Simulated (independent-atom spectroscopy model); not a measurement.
# X-ray reflectivity of WS₂ / Pt / SiO₂

Model calculation of the specular X-ray reflectivity by Parratt recursion with Névot-Croce roughness and Henke factors; no beam divergence or background; θ is the grazing angle of incidence, not 2θ. Photon energy 6930.3 eV; layers from the top.

```csv
layer,density (g/cm³),thickness (nm),roughness of its top (nm)
WS₂,6.49,35.3,0.97
Pt,21.06,2.57,0.11
SiO₂,2.2,substrate,0.81
```

(θ (°), log₁₀ R): (0.080, -0.02), (0.110, -0.02), (0.140, -0.03), (0.170, -0.04), (0.200, -0.05), (0.230, -0.06), (0.260, -0.07), (0.290, -0.09), (0.320, -0.11), (0.350, -0.15), (0.380, -0.27), (0.410, -0.73), (0.440, -0.65), (0.470, -2.43), (0.500, -0.83), (0.530, -0.97), (0.560, -1.97), (0.590, -1.04), (0.620, -0.99), (0.650, -1.48), (0.680, -1.46), (0.710, -1.14), (0.740, -1.24), (0.770, -1.61), (0.800, -1.53), (0.830, -1.34), (0.860, -1.43), (0.890, -1.72), (0.920, -1.72), (0.950, -1.57), (0.980, -1.62), (1.010, -1.85), (1.040, -1.95), (1.070, -1.83), (1.100, -1.83), (1.130, -2.00), (1.160, -2.17), (1.190, -2.12), (1.220, -2.08), (1.250, -2.18), (1.280, -2.37), (1.310, -2.42), (1.340, -2.37), (1.370, -2.41), (1.400, -2.57), (1.430, -2.71), (1.460, -2.70), (1.490, -2.68), (1.520, -2.78), (1.550, -2.95)

The reflectivity stays below one half from 0.41° on. Away from its ends the grid shows 10 minima deeper than 0.02 in log₁₀ R, and log₁₀ R is -2.9 at 1.55°.
